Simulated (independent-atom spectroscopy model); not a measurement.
Calculated for a thin film: kinematic factor at the mean atomic weight, Rutherford cross section in the laboratory frame with L'Ecuyer screening, area = atoms × cross section. Energy loss, isotope splitting and nuclear resonances are left out, resolution is ideal, and atoms about as light as the ion give no peak. Conditions: 2 MeV ⁴He ions, scattering angle 170°.

Task: Which composition gives this spectrum?

```csv
energy (keV),relative intensity
856,60.0
1344,63.5
1497,100.0
```

In this model the signal per atom, relative to the largest, is 0.120 for the peak at 856, 0.635 for the peak at 1344, 1.00 for the peak at 1497.

A. CaMn₂F₁₀
B. CaMnF₅
C. Ca₂Mn₂F₇
D. CaMnF₄

Result: B. Assignments: 856 F, 1344 Ca, 1497 Mn. Intensity over signal per atom gives F 60.0/0.120 ≈ 500, Ca 63.5/0.635 ≈ 100, Mn 100.0/1.00 ≈ 100, in the ratio 5 : 1 : 1.
